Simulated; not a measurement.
BeS:
Space group F-43m (No. 216); a = b = c = 4.8528 Å, α = β = γ = 90.00°

```
atom  site  symmetry       x       y       z
----  ----  --------  ------  ------  ------
S       4c      -43m  0.2500  0.2500  0.2500
Be      4a      -43m  0.0000  0.0000  0.0000
```
(The calculation used a cell of 2 atoms; values per cell refer to that cell.)

This is the HSE06-relaxed structure.

### Question
All from plane-wave PAW HSE06, unless another level is named. Estimate the smallest direct gap on the standard path.

### Answer
6.87 eV.

### Question
Next, the band gap?

### Answer
4.06 eV (indirect).

### Question
What about the valence-band maximum?

### Answer
at Γ.

### Question
Give the conduction-band minimum.

### Answer
at X (3 equivalent valleys).

The HSE06 relaxation kept the symmetry of its start. The hybrid was solved on a coarse mesh, the path and, where they were found, the r²SCAN edge points; its band edges are the extreme levels among these.

Potentials: the later of the program's two PAW sets.
